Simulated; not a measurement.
**Property card for NaInSe₂**

NaInSe₂:
```xyz
4
Lattice="2.0189 1.1656 7.0568 -2.0189 1.1656 7.0568 0.0000 -2.3313 7.0568" Properties=species:S:1:pos:R:3 pbc="T T T"
Na     0.0000     0.0000    10.5852
Se     0.0000     0.0000     5.4996
Se     0.0000     0.0000    15.6708
In     0.0000     0.0000     0.0000
```

Space group R-3m (No. 166); conventional cell a = 4.0379 Å, b = 4.0379 Å, c = 21.1704 Å, α = 90.00°, β = 90.00°, γ = 120.00°.

Method: plane-wave PAW PBE. Structure relaxed to zero pressure with the same functional. Other levels are named where they apply.

### Cell and energy

- Volume per atom = 24.91 Å³
- Density = 4.93 g/cm³
- Formation energy from the elements (no fitted shifts) = -0.80 eV/atom

### Electronic structure

* **Band gap**: 0.98 eV (indirect)
* **Valence-band maximum**: off the standard path, at k = (0.253, 0.385, 0.385) in fractions of the reciprocal vectors
* **Conduction-band minimum**: at Γ
* **Smallest direct gap on the standard path**: 1.13 eV
* **Electron effective mass**: 0.10, 0.10, 0.14 mₑ (principal values)
* **Hole effective mass**: 0.24, 2.0, 3.6 mₑ (principal values)

### Mechanics

* **Bulk modulus (Birch–Murnaghan fit)**: 37.5 GPa
* **Pressure derivative B′**: 4.7

The workflow started from an entry of the Crystallography Open Database (COD). Its standing as an ambient phase is unchecked. The cell was relaxed with PBE under the symmetry of its start; whether a distortion lowers the energy is not shown. The references are the lowest solids computed at this level, not always the standard phases. Spin–orbit coupling is left out wherever it is not named.

Potentials: the later of the program's two PAW sets.
